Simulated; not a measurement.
NiO:
```
CELL_PARAMETERS angstrom
      1.46152     0.84381     4.72492
     -1.46152     0.84381     4.72492
      0.00000    -1.68762     4.72492
ATOMIC_POSITIONS crystal
  Ni 0.00000 0.00000 0.00000
  O  0.75000 0.75000 0.75000
  Ni 0.50000 0.50000 0.50000
  O  0.25000 0.25000 0.25000
```
The run is spin-polarised; directions of the spins, atom by atom: ↑ 0 ↓ 0.

Relaxed with PBEsol. Special points in fractions of this cell's reciprocal vectors: Γ (0.000, 0.000, 0.000); T (0.500, 0.500, 0.500); H2 (0.812, 0.188, 0.500); H0 (0.500, -0.188, 0.188); L (0.500, 0.000, 0.000); S0 (0.344, -0.344, 0.000); S2 (0.656, 0.000, 0.344); F (0.500, 0.000, 0.500).

Problem. List the band energies nearest the valence-band maximum at these points for plane-wave PAW PBEsol.

Solution. In eV from the valence-band maximum; about four levels below and three above (degenerate sets whole), none deeper than 8.9 eV; … stands for higher levels left out; points with the same levels are listed once.

| k | below | above |
|---|---|---|
| Γ ↑ | -1.64 -1.64 -0.63 -0.63 -0.30 | 2.01 2.01 … |
| T ↑ | -0.86 -0.86 -0.70 -0.10 -0.10 | 1.36 1.36 … |
| H2 ↑ | -0.52 -0.43 -0.24 -0.14 | 1.39 1.48 … |
| L ↑ | -0.44 -0.31 -0.27 -0.11 | 1.33 1.39 … |
| S0 ↑ | -0.55 -0.46 -0.24 -0.15 | 1.41 1.47 … |
| F ↑ | -0.80 -0.42 -0.25 -0.12 | 2.04 2.10 … |

Space group R-3m (nearly rock salt). The cell lies within 0.08 Å of space group Fm-3m (rock salt), so the lower symmetry may be a remainder of the relaxation or due to the spin order. Symmetry was held in the PBEsol relaxation, as lowered by the spin order. Spin order of the final state: antiferromagnetic, chosen from 5 collinear starts compared on coarse meshes (ties went to the first, and starts can fall back to one state), not a proven ground state. Textbook magnetic order: antiferromagnetic. No Hubbard U is applied. Point labels and valley counts follow the cell and symmetry of the run, lower than the named group.

Potentials: the later of the program's two PAW sets.
